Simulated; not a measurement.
Relaxed candidate structures of InSe:

A. P-6m2 (No. 187), hP4; a = 4.0038 Å, b = 4.0038 Å, c = 9.2088 Å, α = 90.00°, β = 90.00°, γ = 120.00°; Se 2g (0.000, 0.000, 0.210); In 2h (0.333, 0.667, 0.349)

B. R3m, hexagonal axes (No. 160), hR4; a = b = 4.019 Å, c = 25.254 Å, α = β = 90.00°, γ = 120.00°; Se 3a (0.000, 0.000, 0.666); In 3a (0.000, 0.000, 0.383); In 3a (0.000, 0.000, 0.493); Se 3a (0.000, 0.000, 0.877)

Task: Put the candidates in order of energy per atom, lowest first, for r2SCAN+rVV10 (plane waves to 500 eV, PAW, scalar-relativistic).

Result: B (reference), A (+23 meV/atom)

Task: Give each candidate's band gap.

Result: No candidate is metallic. A: 1.26 eV (no spin-orbit coupling); B: 0.80 eV (no spin-orbit coupling).

Each run could gain symmetry but not lose that of its start, so entries can be saddle points. All of these are generated cells (placed on structure types, drawn at random, substituted or restacked) that were not matched to a known phase here. Energies are at zero temperature and pressure, without zero-point motion. Each cell has its own k-point mesh; energy differences are given only to the digits this allows. No spin polarisation in the result.
